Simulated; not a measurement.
Mo (bcc (W type), Im-3m), a = b = c = 3.1294 Å, α = β = γ = 90.00°; the cell used has 1 atom.

Relaxed with PBEsol.

Which orbitals make up the states near the Fermi level in PBEsol in a plane-wave PAW code?

Within 0.5 eV of the Fermi level: Mo 4d 89 %, Mo 5s 5 %. Projections are on Löwdin-orthogonalised atomic valence shells; empty p or d shells of many metals are not among them.

Tabulate the density of states.

States/eV per cell of 1 atom, in 0.25 eV bins, energy from the Fermi level.

| E (eV) | total | Mo 4d | Mo 5s | Mo 4p |
|---|---|---|---|---|
| -7.55 | 0.00 | 0.00 | 0.00 | 0.00 |
| -7.30 | 0.01 | 0.00 | 0.01 | 0.00 |
| -7.05 | 0.03 | 0.00 | 0.03 | 0.00 |
| -6.80 | 0.05 | 0.00 | 0.04 | 0.00 |
| -6.55 | 0.06 | 0.00 | 0.05 | 0.00 |
| -6.30 | 0.08 | 0.00 | 0.06 | 0.00 |
| -6.05 | 0.09 | 0.00 | 0.08 | 0.00 |
| -5.80 | 0.12 | 0.01 | 0.09 | 0.00 |
| -5.55 | 0.23 | 0.11 | 0.11 | 0.01 |
| -5.30 | 0.64 | 0.44 | 0.17 | 0.01 |
| -5.05 | 1.00 | 0.72 | 0.24 | 0.01 |
| -4.80 | 1.12 | 0.85 | 0.23 | 0.02 |
| -4.55 | 1.35 | 1.10 | 0.21 | 0.02 |
| -4.30 | 1.43 | 1.21 | 0.18 | 0.02 |
| -4.05 | 1.39 | 1.22 | 0.14 | 0.02 |
| -3.80 | 0.88 | 0.78 | 0.08 | 0.02 |
| -3.55 | 0.84 | 0.80 | 0.02 | 0.01 |
| -3.30 | 1.65 | 1.61 | 0.01 | 0.02 |
| -3.05 | 2.04 | 1.98 | 0.01 | 0.03 |
| -2.80 | 1.28 | 1.24 | 0.02 | 0.02 |
| -2.55 | 0.98 | 0.92 | 0.03 | 0.01 |
| -2.30 | 0.86 | 0.79 | 0.05 | 0.01 |
| -2.05 | 1.22 | 1.09 | 0.09 | 0.02 |
| -1.80 | 2.12 | 1.83 | 0.21 | 0.04 |
| -1.55 | 1.37 | 1.19 | 0.12 | 0.02 |
| -1.30 | 0.71 | 0.58 | 0.09 | 0.01 |
| -1.05 | 0.58 | 0.47 | 0.07 | 0.01 |
| -0.80 | 0.52 | 0.43 | 0.06 | 0.01 |
| -0.55 | 0.50 | 0.42 | 0.05 | 0.01 |
| -0.30 | 0.51 | 0.44 | 0.04 | 0.01 |
| -0.05 | 0.57 | 0.50 | 0.03 | 0.00 |
| 0.20 | 0.82 | 0.75 | 0.03 | 0.01 |
| 0.45 | 0.95 | 0.88 | 0.03 | 0.00 |
| 0.70 | 1.04 | 0.98 | 0.03 | 0.00 |
| 0.95 | 1.19 | 1.14 | 0.02 | 0.00 |
| 1.20 | 1.30 | 1.25 | 0.02 | 0.00 |
| 1.45 | 1.27 | 1.23 | 0.01 | 0.00 |
| 1.70 | 1.56 | 1.52 | 0.01 | 0.00 |
| 1.95 | 1.41 | 1.38 | 0.02 | 0.00 |
| 2.20 | 1.58 | 1.54 | 0.03 | 0.00 |
| 2.45 | 2.31 | 2.22 | 0.07 | 0.00 |
| 2.70 | 1.13 | 1.02 | 0.09 | 0.00 |
| 2.95 | 0.86 | 0.74 | 0.09 | 0.00 |
| 3.20 | 0.74 | 0.61 | 0.09 | 0.00 |
| 3.45 | 0.67 | 0.54 | 0.09 | 0.00 |
| 3.70 | 0.62 | 0.50 | 0.09 | 0.00 |
| 3.95 | 0.59 | 0.47 | 0.09 | 0.00 |
| 4.20 | 0.45 | 0.33 | 0.09 | 0.00 |
| 4.45 | 0.34 | 0.22 | 0.09 | 0.00 |
| 4.70 | 0.29 | 0.16 | 0.10 | 0.00 |

The PBEsol relaxation kept the symmetry of its start. The run is not spin-polarised. Scalar-relativistic: spin–orbit coupling is off unless named, which matters more the heavier the elements.

Potentials: the earlier of the program's two PAW sets. The files were generated under PBE; for other functionals the program regenerates the frozen cores, and for LDA and PBEsol the local potential too.
